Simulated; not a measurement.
BAs:
```yaml
crystal:
  lattice:
    - [3.42902, 0.00000, 0.00000]
    - [-1.71451, 2.96962, 0.00000]
    - [0.00000, 0.00000, 7.40253]
  atoms:
    - { symbol: B, position: [0.00000, 0.50000, 0.33333] }
    - { symbol: B, position: [0.50000, 0.50000, 0.66667] }
    - { symbol: B, position: [0.50000, 0.00000, 0.00000] }
    - { symbol: As, position: [0.00000, 0.50000, 0.83333] }
    - { symbol: As, position: [0.50000, 0.50000, 0.16667] }
    - { symbol: As, position: [0.50000, 0.00000, 0.50000] }
```

Cartesian axes are those of the cell as given.

Give the high-frequency dielectric tensor and the Born effective charge tensors of the independent atoms from DFPT, the unnamed program at the PBEsol level (PAW).


ε∞:
```
15.1  0.00  0.00
0.00  15.1  0.00
0.00  0.00  17.3
```
Z* of atom 1 (B), rows: field, columns: displacement, in e:
```
 0.02   0.42   0.00
 0.42  -0.46   0.00
 0.00   0.00  -0.32
```
Z* of atom 4 (As), rows: field, columns: displacement, in e:
```
0.27  0.08  0.00
0.08  0.18  0.00
0.00  0.00  0.32
```


Space group P6_422. The start of the workflow was typed in or built on a structure type; neither database checked (COD, Materials Project) lists it. It is not the phase usual at ambient conditions (space group No. 216). The cell was relaxed with PBEsol under the symmetry of its start; of distortions, only those at the zone centre were tested. Its formation energy is positive at this level, so the cell may be metastable or incomplete. Scalar-relativistic: spin–orbit coupling is off unless named, which matters more the heavier the elements.

Potentials: the earlier of the program's two PAW sets. The files were generated under PBE; for other functionals the program regenerates the frozen cores, and for LDA and PBEsol the local potential too.
